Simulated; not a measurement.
How much do the gradients of Cs3Tl2Cl9 depend on the method?

Cell: a COD entry, ions relaxed with PBE at fixed cell.

Space group R-3c:H (No. 167); a = 12.8118, c = 18.2636 Å, γ = 120.00°.

```
site  Wyckoff  site symmetry       x       y       z
  Cs      18e             .2  0.9952  0.6667  0.4167
  Tl      12c             3.  0.0000  0.0000  0.8526
Cl11      18e             .2  0.1582  0.0000  0.7500
Cl17      36f              1  0.5087  0.8456  0.5797
```

One atom of each set is listed; the run and its k-mesh use a cell of 28 atoms with edges of 9.58, 9.58, 9.58 Å.

First run. Level of theory: DFT, PBE, plane waves and PAW, scalar-relativistic, 420 eV cutoff, Γ-centred 3×3×3 k-points, Fermi–Dirac smearing 0.02 eV.

| site | V_zz (10²¹ V/m²) | η |
| --- | --- | --- |
| Cs | 1.23 | 0.02 |
| Tl | 11.51 | 0.00 |
| Cl11 | -10.20 | 0.15 |
| Cl17 | 18.52 | 0.08 |

Second run. The same atoms and settings, except that the functional is r2SCAN and the cutoff is 500 eV.

Problem. Given the first result, estimate the second.

Solution. 

| site | V_zz | η | change of V_zz |
| --- | --- | --- | --- |
| Cs | 1.28 | 0.11 | +0.05 |
| Tl | 11.79 | 0.00 | +0.28 |
| Cl11 | -9.70 | 0.16 | +0.50 |
| Cl17 | 17.90 | 0.07 | -0.62 |

The largest change of V_zz is on Cl17, from 18.52 to 17.90. In per cent, |V_zz| changes by +4 on Cs, +2 on Tl, -5 to -3 on Cl (all sites that start above 0.5).

Spin–orbit coupling is left out, which by the program's warning shifts gradients at and beside heavy atoms such as Tl by some per cent, and by up to a factor of two.

Time and hardware: of two timed runs behind this (inputs of 28 atoms), the shorter took 74 s of wall time and the longer 1.8 min, on 2 threads of Arm Neoverse V2. Launch command: `dft run input.yaml --threads 2 --pin off --max-ram 5120MiB --backend cpu --events-out ev --progress --plain --runs-dir out`. The hosts were shared, so the times are rough. The program was a development build.
